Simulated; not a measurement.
The elements of this relaxed trial crystal are hidden behind letters.

```
lattice vectors (Å)
   0.0000    2.8667    2.8667
   2.8667    0.0000    2.8667
   2.8667    2.8667    0.0000
fractional positions
X 0.0000 0.0000 0.0000
Z 0.5000 0.5000 0.5000
```

The calculation used DFT PBE, scalar-relativistic, plane waves, PAW. Cutoff 420 eV, Γ-centred 16×16×16 mesh (2-atom cell), Gaussian smearing of 0.10 eV, collinear spin.

```
Space group                                 : Fm-3m (No. 225)
Conventional cell                           : a = 5.733 Å
Volume per atom                             : 23.56 Å³
Density                                     : 6.63 g/cm³
Energy over the elements                    : −1.63 eV/atom
Gap on the 16×16×16 mesh of the 2-atom cell : 0 eV (a metal)
Net moment per atom                         : 3.50 μB
```

Energies are uncorrected and count from the elements' standard states at the same level.

Problem. X is a lanthanide and Z is a p-block element of period 3. Which elements are they?

Solution. X = Gd, Z = P, so the formula is GdP, here in the rock salt type. Density times volume gives a mean mass of 6.63 × 23.56/1.6605 = 94.1 u per atom, and this set has 94.1 u. Among the elements that the hints allow, noble gases aside, only these give it. Gd has 6 P at 2.87 Å; P is surrounded by 6 Gd at 2.87 Å.

The 4f shell of Gd is treated without a Hubbard U, which places its levels poorly. Another magnetic order may lie lower. A structure relaxed within its symmetry needn't be a true minimum.

Wall times with 2 atoms in the input, where recorded: PBE single point, 6.7 s; PBE cell relaxation (2 runs), 34 to 40 s each. They ran on one thread of Intel Xeon Platinum 8259CL (Skylake/Cascade Lake). Launch command: `dft run input.yaml --threads 1 --pin off --max-ram 2560MiB --backend cpu --events-out ev --progress --plain --runs-dir out`. This isn't a like-for-like benchmark. The hosts were shared, and the program was a development build.
